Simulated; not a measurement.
A run. Input:

Input:
```yaml
crystal:
  lattice:
    - [5.0416815214, 0.0, 0.0]
    - [-2.5208407607, 4.3662242753, 0.0]
    - [0.0, 0.0, 3.1530358122]
  atoms:
    - { symbol: Zr, position: [0.0, 0.0, 0.0] }
    - { symbol: Zr, position: [0.3333333333, 0.6666666667, 0.5] }
    - { symbol: Zr, position: [0.6666666667, 0.3333333333, 0.5] }
kpoints:
  mp_grid: { grid: [9, 9, 13] }
hamiltonian:
  xc: r2scan
  pseudopotentials: { paw: { folder: ./paw }, kind: paw }
scf:
  occupations: { method: gaussian, width: 0.1 }
relax:
  f_tol: 0.002
  max_steps: 60
  cell: { stress_tol: 0.008 }
output: { eigenvalues: true }
```

Output (shortened):

```
Pseudopotential: Zr, paw, valence charge 12
Functional definition: r2SCAN
Crystal: 3 atoms, lattice volume = 69.408 Å³
Basis set: ecut = 500 eV, 1757 PW (Γ), exchange–correlation on 160×160×96 points (64 copies of the dense FFT grid, shifted against one another)
Bands: 22, of which v1, the nominal top of the filled ones, is band 18 counted from 1 (17 counted from 0)
Symmetry: 24 space group operations
Space group: P6/mmm (ITA 191), of the structure as read, at distance tolerance 4.1e-5 Å
k-points: 84 of 1053
iter 1 solved again at ethr=3.07e-3 eV; its pass at ethr=3.10e-3 eV (dr2=1.10e0 eV) is discarded
SCF iter   1: F=—  HF=-12585.321734 eV  |F-HF|=—  |Δ(HF+E_count)|=         —  Δρ=3.37e-2  dr2=1.11e0  dr2_τ=2.96e-2  ethr=3.07e-3  ⟨swp⟩=1.0  Hψ=9208  notcnv=0
preconditioner: auto → none
SCF iter   2: F=—  HF=-12585.262613 eV  |F-HF|=—  |Δ(HF+E_count)|=   5.91e-2  Δρ=2.04e-2  dr2=3.65e-1  dr2_τ=1.50e-2  ethr=3.07e-3  ⟨swp⟩=2.4  Hψ=2884  notcnv=0
SCF iter   3: F=—  HF=-12585.447239 eV  |F-HF|=—  |Δ(HF+E_count)|=   1.85e-1  Δρ=2.60e-2  dr2=1.77e0  dr2_τ=6.48e-2  ethr=1.01e-3  ⟨swp⟩=3.0  Hψ=3780  notcnv=0  recentre
SCF iter   4: F=—  HF=-12585.199399 eV  |F-HF|=—  |Δ(HF+E_count)|=   2.48e-1  Δρ=3.48e-3  dr2=1.43e-2  dr2_τ=1.91e-3  ethr=1.01e-3  ⟨swp⟩=2.7  Hψ=3384  notcnv=0
SCF iter   5: F=—  HF=-12585.199891 eV  |F-HF|=—  |Δ(HF+E_count)|=   4.92e-4  Δρ=7.59e-4  dr2=3.44e-4  dr2_τ=1.06e-4  ethr=3.97e-5  ⟨swp⟩=2.1  Hψ=3030  notcnv=0
SCF iter   6: F=—  HF=-12585.200068 eV  |F-HF|=—  |Δ(HF+E_count)|=   1.77e-4  Δρ=1.66e-4  dr2=1.32e-5  dr2_τ=2.94e-6  ethr=9.56e-7  ⟨swp⟩=2.0  Hψ=3345  notcnv=0
SCF iter   7: F=—  HF=-12585.200076 eV  |F-HF|=—  |Δ(HF+E_count)|=   7.61e-6  Δρ=3.64e-5  dr2=6.52e-7  dr2_τ=1.39e-7  ethr=3.67e-8  ⟨swp⟩=2.0  Hψ=3033  notcnv=0
SCF iter   8: F=-12585.200076 eV  HF=-12585.200076 eV  |F-HF|=1.24e-8  |Δ(HF+E_count)|=   2.86e-7  Δρ=5.23e-6  dr2=1.07e-8  dr2_τ=2.48e-9  ethr=2.78e-10  ⟨swp⟩=5.2  Hψ=8212  notcnv=0
SCF 1 converged in 8 iterations: F = -12585.200076 eV  dr2 = 1.07e-8
relax step   1: F+E_penalty+E_count = -12585.20007639 eV  Δ(F+E_penalty+E_count) = +0.000e0 eV  max|allowed force component| = 1.912e-16 eV/Å  Δτ_max = 0.0000 Å  P = +0.027 GPa  Ω = 69.408 Å³  (8 SCF iters, dr2 threshold 1.00e-7 eV, accepted)
Crystal: 3 atoms, lattice volume = 69.483 Å³
iter 1 solved again at ethr=3.58e-7 eV; its pass at ethr=3.10e-3 eV (dr2=1.29e-4 eV) is discarded
SCF iter   1: F=—  HF=-12585.199400 eV  |F-HF|=—  |Δ(HF+E_count)|=         —  Δρ=4.15e-4  dr2=1.94e-4  dr2_τ=4.12e-4  ethr=3.58e-7  ⟨swp⟩=3.4  Hψ=11900  notcnv=0
preconditioner: auto → none
SCF iter   2: F=—  HF=-12585.200125 eV  |F-HF|=—  |Δ(HF+E_count)|=   7.25e-4  Δρ=4.72e-4  dr2=5.53e-4  dr2_τ=2.84e-5  ethr=3.58e-7  ⟨swp⟩=2.0  Hψ=3323  notcnv=0  recentre
SCF iter   3: F=—  HF=-12585.200060 eV  |F-HF|=—  |Δ(HF+E_count)|=   6.51e-5  Δρ=1.67e-4  dr2=4.72e-5  dr2_τ=2.64e-6  ethr=3.58e-7  ⟨swp⟩=2.0  Hψ=2385  notcnv=0
SCF iter   4: F=—  HF=-12585.200056 eV  |F-HF|=—  |Δ(HF+E_count)|=   4.27e-6  Δρ=7.20e-5  dr2=1.53e-6  dr2_τ=9.57e-8  ethr=1.31e-7  ⟨swp⟩=2.0  Hψ=2215  notcnv=0
SCF iter   5: F=-12585.200057 eV  HF=-12585.200057 eV  |F-HF|=3.73e-8  |Δ(HF+E_count)|=   9.26e-7  Δρ=1.44e-5  dr2=6.32e-8  dr2_τ=1.04e-8  ethr=6.11e-10  ⟨swp⟩=3.2  Hψ=8329  notcnv=0
SCF 2 converged in 5 iterations: F = -12585.200057 eV  dr2 = 6.32e-8
relax step   2: F+E_penalty+E_count = -12585.20005674 eV  Δ(F+E_penalty+E_count) = +1.965e-5 eV  max|allowed force component| = 1.419e-16 eV/Å  Δτ_max = 0.0000 Å  P = -0.097 GPa  Ω = 69.483 Å³  energy of the carried Pulay correction = -4.960e-5 eV  (5 SCF …
Crystal: 3 atoms, lattice volume = 69.423 Å³
iter 1 solved again at ethr=7.14e-8 eV; its pass at ethr=3.10e-3 eV (dr2=2.57e-5 eV) is discarded
SCF iter   1: F=—  HF=-12585.200053 eV  |F-HF|=—  |Δ(HF+E_count)|=         —  Δρ=1.84e-4  dr2=3.85e-5  dr2_τ=9.56e-5  ethr=7.14e-8  ⟨swp⟩=3.6  Hψ=12135  notcnv=0
preconditioner: auto → none
SCF iter   2: F=—  HF=-12585.200229 eV  |F-HF|=—  |Δ(HF+E_count)|=   1.75e-4  Δρ=2.01e-4  dr2=1.01e-4  dr2_τ=5.22e-6  ethr=7.14e-8  ⟨swp⟩=2.0  Hψ=3322  notcnv=0  recentre
SCF iter   3: F=—  HF=-12585.200217 eV  |F-HF|=—  |Δ(HF+E_count)|=   1.16e-5  Δρ=6.82e-5  dr2=9.84e-6  dr2_τ=6.95e-7  ethr=7.14e-8  ⟨swp⟩=2.0  Hψ=2382  notcnv=0
SCF iter   4: F=-12585.200216 eV  HF=-12585.200216 eV  |F-HF|=9.46e-8  |Δ(HF+E_count)|=   1.06e-6  Δρ=2.42e-5  dr2=1.99e-7  dr2_τ=1.30e-8  ethr=7.17e-10  ⟨swp⟩=3.3  Hψ=7656  notcnv=0
SCF 3 converged in 4 iterations: F = -12585.200216 eV  dr2 = 1.99e-7
relax step   3: F+E_penalty+E_count = -12585.20021602 eV  Δ(F+E_penalty+E_count) = -1.593e-4 eV  max|allowed force component| = 1.604e-16 eV/Å  Δτ_max = 0.0000 Å  P = -0.003 GPa  Ω = 69.423 Å³  energy of the carried Pulay correction = -1.180e-5 eV  (4 SCF …
Crystal: 3 atoms, lattice volume = 69.423 Å³
iter 1 solved again at ethr=6.01e-8 eV; its pass at ethr=3.10e-3 eV (dr2=2.16e-5 eV) is discarded
SCF iter   1: F=—  HF=-12585.200226 eV  |F-HF|=—  |Δ(HF+E_count)|=         —  Δρ=2.26e-5  dr2=1.92e-7  dr2_τ=3.02e-8  ethr=6.01e-8  ⟨swp⟩=3.0  Hψ=12785  notcnv=0
preconditioner: auto → none
SCF iter   2: F=—  HF=-12585.200225 eV  |F-HF|=—  |Δ(HF+E_count)|=   6.71e-7  Δρ=1.15e-5  dr2=3.83e-8  dr2_τ=3.62e-9  ethr=5.33e-10  ⟨swp⟩=2.0  Hψ=3332  notcnv=0
SCF iter   3: F=—  HF=-12585.200225 eV  |F-HF|=—  |Δ(HF+E_count)|=   3.98e-8  Δρ=1.98e-6  dr2=2.70e-9  dr2_τ=3.34e-10  ethr=1.07e-10  ⟨swp⟩=2.0  Hψ=2922  notcnv=0
SCF iter   4: F=—  HF=-12585.200225 eV  |F-HF|=—  |Δ(HF+E_count)|=   3.31e-9  Δρ=2.76e-6  dr2=1.94e-8  dr2_τ=7.57e-10  ethr=7.50e-12  ⟨swp⟩=2.1  Hψ=3135  notcnv=0
SCF iter   5: F=—  HF=-12585.200225 eV  |F-HF|=—  |Δ(HF+E_count)|=   2.40e-9  Δρ=2.88e-7  dr2=5.00e-11  dr2_τ=3.27e-12  ethr=7.50e-12  ⟨swp⟩=2.0  Hψ=2383  notcnv=0
SCF iter   6: F=-12585.200225 eV  HF=-12585.200225 eV  |F-HF|=1.27e-11  |Δ(HF+E_count)|=  2.00e-11  Δρ=2.89e-8  dr2=4.76e-13  dr2_τ=1.42e-13  ethr=1.00e-12  ⟨swp⟩=3.8  Hψ=8732  notcnv=0
SCF 4 converged in 6 iterations: F = -12585.200225 eV  dr2 = 4.76e-13
relax step   4: F+E_penalty+E_count = -12585.20022494 eV  Δ(F+E_penalty+E_count) = -8.923e-6 eV  max|allowed force component| = 2.220e-16 eV/Å  Δτ_max = 0.0000 Å  P = -0.003 GPa  Ω = 69.423 Å³  stress off target by 4.22e-3 GPa  SCF on the basis re-selected at …
basis re-selected at this cell: Δ(F+E_penalty+E_count) = -8.923e-6 eV, ΔP = -0.001 GPa vs the last step
the relaxation is at rest under the 24 symmetry operations that the run kept from its start: a minimum is not shown …
SCF converged after 6 iterations
Free energy (F): -12585.200225 eV
Harris-Foulkes:  -12585.200225 eV  (|F-HF|=1.27e-11)
Internal energy: -12585.188196 eV  (E = F + TS)
E sigma→0 (E₀):  -12585.194210 eV
Entropy (-TS):   -0.012029 eV (-4.010 meV/atom)
Fermi energy:    14.016545 eV
--- Per-component energies (eV) ---
  E_band       = -318.871998
  E_kinetic    = 945.404979
  E_local      = -1807.706295  (includes V_loc(G=0)·N_el)
  E_nonlocal   = 225.538697
  E_hartree    = 587.088483
  E_xc         = -444.524888
  E_vxc        = -603.681225  (∫ρ·V_xc dr)
  E_paw        = -8944.373972  (= ΣΔE_a)
  E_vpaw       = -288.425323  (= ΣTr[D̂ρ^β])
  E_aug_tail   = -0.000030  (compensation charges beyond the density's cutoff)
  E_vtau       = 35.820211  (kinetic-family band-sum trace: ∫τ·v_τ [+ j·A + Jᵃ·Aᵃ] dr)
  E_ewald      = -3146.120944
  E_core_change = -0.494225  (= ΣΔE_core)
  E_smearing   = -0.012029  (= −TS)
  E_closure    = 0.000000  (closes the sum)
  Σ components = -12585.200225   (vs F -12585.200225, Δ=0.00e0)
  [band-id]    e_kinetic+e_local+e_nonlocal+2·e_hartree+e_vxc+e_vpaw+e_augmentation_tail+e_vtau = -318.872021   (vs E_band -318.871998, Δ=-2.27e-5)
--- Forces (eV/Å), atoms counted from 1 ---
  atom   1  Zr     0.00000000     0.00000000     0.00000000
  atom   2  Zr     0.00000000     0.00000000     0.00000000
  atom   3  Zr     0.00000000     0.00000000     0.00000000
  max |Σ_I F_I| component: 0.0 eV/Å
--- Stress (GPa, compression-positive) ---
       -0.004224       0.000000       0.000000
        0.000000      -0.004224       0.000000
        0.000000       0.000000      -0.002007
  P = ⅓ Tr σ = -0.0035 GPa (-0.035 kbar)
--- Band table (eV; the first three rows and the last of 84) ---
  k-point 0: bands = ["-36.6346", "-36.3634", "-36.1623", "-14.0706", "-14.0706", "-14.0486", "-14.0486", "-13.6095", "-13.3208", "-13.2029", "-13.1752", "-13.1752", "8.1239", "11.5342", "13.3711", "13.3711", "13.4450", "13.4450", "13.9097", "15.0175", "15.7945", "15.7945"]
  k-point 1: bands = ["-36.6302", "-36.3611", "-36.1591", "-14.0657", "-14.0657", "-14.0398", "-14.0398", "-13.6422", "-13.3620", "-13.2364", "-13.1771", "-13.1771", "8.2603", "11.6753", "13.2789", "13.2789", "13.2890", "13.2890", "14.1270", "15.1643", "15.7135", "15.7135"]
  k-point 2: bands = ["-36.6180", "-36.3546", "-36.1501", "-14.0521", "-14.0521", "-14.0148", "-14.0148", "-13.7315", "-13.4753", "-13.3281", "-13.1828", "-13.1828", "8.6521", "12.0544", "12.8915", "12.8915", "13.0319", "13.0319", "14.7650", "15.6051", "15.6429", "15.6429"]
  k-point 83: bands = ["-36.5565", "-36.2165", "-36.2165", "-14.3792", "-14.0802", "-14.0802", "-13.8317", "-13.6958", "-13.6958", "-13.6032", "-13.6032", "-13.1004", "10.8780", "12.3234", "12.3234", "12.7562", "12.8491", "12.8491", "14.4805", "14.4805", "15.1208", "15.1208"]
--- Relaxed structure (3 steps of the walk, 3 accepted, 1 SCFs on fresh bases) ---
  F+E_penalty+E_count = -12585.20022494 eV   max|allowed force component| = 2.220e-16 eV/Å   (the final SCF, on the basis selected at the relaxed cell)
  cell:  # Å, volume = 69.4230 Å³
    - [5.037722940774777, 0.0, 0.0]
    - [-2.5188614703873884, 4.362796043938606, 0.0]
    - [0.0, 0.0, 3.15866728294899]
  atoms:
    - { symbol: Zr, position: [0.0, 0.0, 0.0] }
    - { symbol: Zr, position: [0.3333333333333333, 0.6666666666666666, 0.5] }
    - { symbol: Zr, position: [0.6666666666666666, 0.3333333333333333, 0.5] }
```

Cost: around 80 core-seconds (rough) on shared cores.

This is a known high-pressure phase of the composition, computed here at zero pressure and temperature. The cell was relaxed with r²SCAN under the symmetry of its start; whether a distortion lowers the energy is not shown. The run is not spin-polarised. Scalar-relativistic: spin–orbit coupling is off unless named, which matters more the heavier the elements.

Potentials: the earlier of the program's two PAW sets. The files were generated under PBE; for other functionals the program regenerates the frozen cores, and for LDA and PBEsol the local potential too.

The program is a plane-wave DFT code.
